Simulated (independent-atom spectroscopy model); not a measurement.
# X-ray reflectivity of IrO₂ / SiO₂

Calculated: specular X-ray reflectivity by Parratt recursion with Névot-Croce roughness and Henke factors; no beam divergence or background; θ is the grazing angle of incidence, not 2θ. Photon energy 8047.8 eV; layers from the top.

```
layer  density (g/cm³)  thickness (nm)  roughness of its top (nm)
 IrO₂             10.8            3.16                       0.22
 SiO₂              2.2       substrate                       0.68
```

(θ (°), log₁₀ R): (0.100, -0.02), (0.150, -0.03), (0.200, -0.06), (0.250, -0.31), (0.300, -0.48), (0.350, -0.62), (0.400, -0.76), (0.450, -0.89), (0.500, -1.02), (0.550, -1.15), (0.600, -1.27), (0.650, -1.40), (0.700, -1.53), (0.750, -1.66), (0.800, -1.79), (0.850, -1.93), (0.900, -2.07), (0.950, -2.22), (1.000, -2.37), (1.050, -2.53), (1.100, -2.70), (1.150, -2.87), (1.200, -3.05), (1.250, -3.22), (1.300, -3.39), (1.350, -3.53), (1.400, -3.64), (1.450, -3.72), (1.500, -3.75), (1.550, -3.77), (1.600, -3.77), (1.650, -3.77), (1.700, -3.78), (1.750, -3.79), (1.800, -3.81), (1.850, -3.83), (1.900, -3.86), (1.950, -3.90), (2.000, -3.95), (2.050, -3.99)

The reflectivity stays below one half from 0.25° on. Away from its ends the grid shows no minima deeper than 0.02 in log₁₀ R, and log₁₀ R is -4.0 at 2.05°.
